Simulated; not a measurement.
Input:

Input:
```yaml
crystal:
  lattice:
    - [3.9694754394, 0.0, 0.0]
    - [0.0, 3.9694754394, 0.0]
    - [0.0, 0.0, 4.0665031182]
  atoms:
    - { symbol: Nb, position: [0.5, 0.5, 0.4484845747] }
    - { symbol: K, position: [0.0, 0.0, 0.9336324001] }
    - { symbol: O, position: [0.5, 0.5, 0.9058237613] }
    - { symbol: O, position: [0.5, 0.0, 0.4090296319] }
    - { symbol: O, position: [0.0, 0.5, 0.4090296319] }
kpoints:
  mp_grid: { grid: [6, 6, 6] }
basis: { xc_grid: 2 }
hamiltonian:
  xc: pbesol
  pseudopotentials: { kind: paw }
scf:
  occupations: { method: fixed }
output:
  optics: { e_range: [0.0, 15.0], de: 0.05, sigma: 0.1, bands: { spectra_wanted_up_to: 12 eV } }
```

Output (shortened):

```
output.optics: the spectra are integrated over the Brillouin zone by k·p interpolation around the k-points, where levels, occupations, output.optics.sigma and …
Pseudopotentials: kind: paw
Pseudopotential: Nb, paw, valence charge 13
Pseudopotential: K, paw, valence charge 9
Pseudopotential: O, paw, valence charge 6
Functional definition: PBEsol
Crystal: 5 atoms, lattice volume = 64.075 Å³
Basis set: ecut = 420 eV, 1261 PW (Γ), exchange–correlation on 54×54×60 points (8 copies of the dense FFT grid, shifted against one another)
Bands: 25, of which v1, the nominal top of the filled ones, is band 20 counted from 1 (19 counted from 0)
Symmetry: 8 space group operations
Space group: P4mm (ITA 99), of the structure as read, at distance tolerance 4.0e-5 Å
k-points: 40 of 216 (time reversal used)
PAW frozen core: Nb, regenerated for the run's functional, and the local potential with it
PAW frozen core: K, regenerated for the run's functional, and the local potential with it
PAW frozen core: O, regenerated for the run's functional, and the local potential with it
Initial wavefunctions: pseudopotential atomic-orbital guess
Eigensolver: davidson
Functional: x = pbesol(κ = 0.804, μ = 0.12345679012345678), c = pbesol(β = 0.046)
SCF iter   1: F=—  HF=-7699.359313 eV  |F-HF|=—  |Δ(HF+E_count)|=         —  Δρ=1.71e-2  dr2=1.61e-1  ethr=1.77e-3  ⟨swp⟩=4.8  Hψ=4224  notcnv=0  defer=97
all-band conjugate gradients solve this SCF's bands
preconditioner: auto → Resta (q_TF=auto, 2.522 Å⁻¹)
SCF iter   2: F=—  HF=-7699.327967 eV  |F-HF|=—  |Δ(HF+E_count)|=   3.13e-2  Δρ=5.84e-3  dr2=2.11e-2  ethr=4.04e-4  ⟨swp⟩=2.0  Hψ=1881  notcnv=0  defer=102
SCF iter   3: F=—  HF=-7699.323935 eV  |F-HF|=—  |Δ(HF+E_count)|=   4.03e-3  Δρ=1.63e-3  dr2=1.59e-3  ethr=5.26e-5  ⟨swp⟩=2.0  Hψ=1437  notcnv=0  defer=114
SCF iter   4: F=—  HF=-7699.323741 eV  |F-HF|=—  |Δ(HF+E_count)|=   1.94e-4  Δρ=4.18e-4  dr2=1.01e-4  ethr=3.97e-6  ⟨swp⟩=2.0  Hψ=1772  notcnv=0  defer=116
SCF iter   5: F=—  HF=-7699.323759 eV  |F-HF|=—  |Δ(HF+E_count)|=   1.81e-5  Δρ=3.19e-4  dr2=5.51e-5  ethr=2.53e-7  ⟨swp⟩=2.0  Hψ=1543  notcnv=0  defer=43
SCF iter   6: F=—  HF=-7699.324032 eV  |F-HF|=—  |Δ(HF+E_count)|=   2.72e-4  Δρ=5.38e-5  dr2=2.32e-6  ethr=1.38e-7  ⟨swp⟩=2.0  Hψ=1501  notcnv=0  defer=41
SCF iter   7: F=—  HF=-7699.324034 eV  |F-HF|=—  |Δ(HF+E_count)|=   2.00e-6  Δρ=1.71e-5  dr2=1.93e-7  ethr=5.80e-9  ⟨swp⟩=2.7  Hψ=1733  notcnv=0  defer=41
SCF iter   8: F=—  HF=-7699.324034 eV  |F-HF|=—  |Δ(HF+E_count)|=   1.48e-7  Δρ=3.26e-6  dr2=6.94e-9  ethr=4.83e-10  ⟨swp⟩=2.0  Hψ=1445  notcnv=0  defer=41
SCF iter  10: F=-7699.324034 eV  HF=-7699.324034 eV  |F-HF|=1.82e-12  |Δ(HF+E_count)|=  1.26e-10  Δρ=8.06e-8  dr2=4.71e-12  ethr=1.00e-12  ⟨swp⟩=7.8  Hψ=4130  notcnv=0
SCF 1 converged in 10 iterations: F = -7699.324034 eV  dr2 = 4.71e-12
NSCF: frozen V_eff on 40 k-points
Optics k sum: 0 of 40 k-points
Optics k sum: 2 of 40 k-points
Optics k sum: 4 of 40 k-points
Optics k sum: 6 of 40 k-points
Optics k sum: 8 of 40 k-points
Optics k sum: 10 of 40 k-points
Optics k sum: 12 of 40 k-points
Optics k sum: 14 of 40 k-points
Optics k sum: 16 of 40 k-points
Optics k sum: 18 of 40 k-points
Optics k sum: 20 of 40 k-points
Optics k sum: 22 of 40 k-points
Optics k sum: 24 of 40 k-points
Optics k sum: 26 of 40 k-points
Optics k sum: 28 of 40 k-points
Optics k sum: 30 of 40 k-points
Optics k sum: 32 of 40 k-points
Optics k sum: 34 of 40 k-points
Optics k sum: 36 of 40 k-points
Optics k sum: 38 of 40 k-points
Optics k sum: 40 of 40 k-points
Optics k sum: 0 of 40 k-points
Optics k sum: 2 of 40 k-points
Optics k sum: 4 of 40 k-points
Optics k sum: 6 of 40 k-points
Optics k sum: 8 of 40 k-points
Optics k sum: 10 of 40 k-points
Optics k sum: 12 of 40 k-points
Optics k sum: 14 of 40 k-points
Optics k sum: 16 of 40 k-points
Optics k sum: 18 of 40 k-points
Optics k sum: 20 of 40 k-points
Optics k sum: 22 of 40 k-points
Optics k sum: 24 of 40 k-points
Optics k sum: 26 of 40 k-points
Optics k sum: 28 of 40 k-points
Optics k sum: 30 of 40 k-points
Optics k sum: 32 of 40 k-points
Optics k sum: 34 of 40 k-points
Optics k sum: 36 of 40 k-points
Optics k sum: 38 of 40 k-points
Optics k sum: 40 of 40 k-points
output.optics: what the bands over the 40 summed would add to eps1, eps2 and the energy-loss function is held between a lower and an upper bound (9 Lanczos …
SCF converged after 10 iterations
Free energy (F): -7699.324034 eV
Harris-Foulkes:  -7699.324034 eV  (|F-HF|=1.82e-12)
Internal energy: -7699.324034 eV  (E = F + TS)
E sigma→0 (E₀):  -7699.324034 eV
Fermi energy:    8.341493 eV
--- Per-component energies (eV) ---
  E_band       = -224.489027
  E_kinetic    = 1173.501125
  E_local      = -2384.882195  (includes V_loc(G=0)·N_el)
  E_nonlocal   = 274.137141
  E_hartree    = 806.905830
  E_xc         = -527.746882
  E_vxc        = -658.242568  (∫ρ·V_xc dr)
  E_paw        = -4234.589923  (= ΣΔE_a)
  E_vpaw       = -242.821469  (= ΣTr[D̂ρ^β])
  E_aug_tail   = 0.007293  (compensation charges beyond the density's cutoff)
  E_ewald      = -2807.058881
  E_core_change = 0.402458  (= ΣΔE_core)
  E_smearing   =  0.000000  (= −TS)
  E_closure    = 0.000000  (closes the sum)
  Σ components = -7699.324034   (vs F -7699.324034, Δ=0.00e0)
  [band-id]    e_kinetic+e_local+e_nonlocal+2·e_hartree+e_vxc+e_vpaw+e_augmentation_tail = -224.489013   (vs E_band -224.489027, Δ=1.38e-5)
--- Band table (eV; the first three rows and the last of 40) ---
  k-point 0: bands = ["-46.3267", "-22.5665", "-22.4663", "-22.4663", "-18.8717", "-8.8144", "-8.3741", "-8.3214", "-2.5031", "-2.4873", "-2.4873", "6.0091", "6.0543", "6.0543", "6.7740", "6.7740", "7.1093", "7.3012", "7.4693", "7.4693", "9.9073", "10.5592", "10.5592", "14.0082", "14.0161"]
  k-point 1: bands = ["-46.3263", "-22.5957", "-22.4653", "-22.4653", "-18.8650", "-8.7818", "-8.3692", "-8.1655", "-2.4800", "-2.4800", "-2.4631", "5.3160", "5.9083", "5.9083", "6.5659", "6.5659", "6.8594", "6.9986", "7.4989", "7.4989", "9.9337", "11.0851", "11.0851", "14.0229", "14.8888"]
  k-point 2: bands = ["-46.3255", "-22.6531", "-22.4632", "-22.4632", "-18.8516", "-8.7881", "-8.3592", "-7.7434", "-2.4653", "-2.4653", "-2.3819", "3.9074", "5.5850", "5.5850", "6.3464", "6.3464", "6.3895", "6.7903", "7.5052", "7.5052", "9.9878", "12.0904", "12.0904", "14.0339", "15.9445"]
  k-point 39: bands = ["-46.3204", "-22.6655", "-22.6038", "-22.6038", "-18.8155", "-7.4763", "-7.3554", "-7.3554", "-2.7598", "-2.7598", "-2.7324", "2.9624", "3.1276", "3.7985", "4.3056", "4.4085", "4.4085", "8.1492", "8.1492", "8.3415", "13.6634", "13.6634", "13.7391", "16.8840", "17.0849"]
  band table: 25 of 25 bands, residual norms ≤ 1.0e-3 eV
```

Cost: about 60 core-seconds (a rough figure) on shared cores.

This is a known high-temperature phase of the composition, computed here at zero pressure and temperature. Symmetry was held in the PBEsol relaxation; its stability against distortions is not shown here. No spin polarisation was allowed. Scalar-relativistic: spin–orbit coupling is off unless named, which matters more the heavier the elements.

Potentials: the later of the program's two PAW sets.

The program is a plane-wave DFT code.
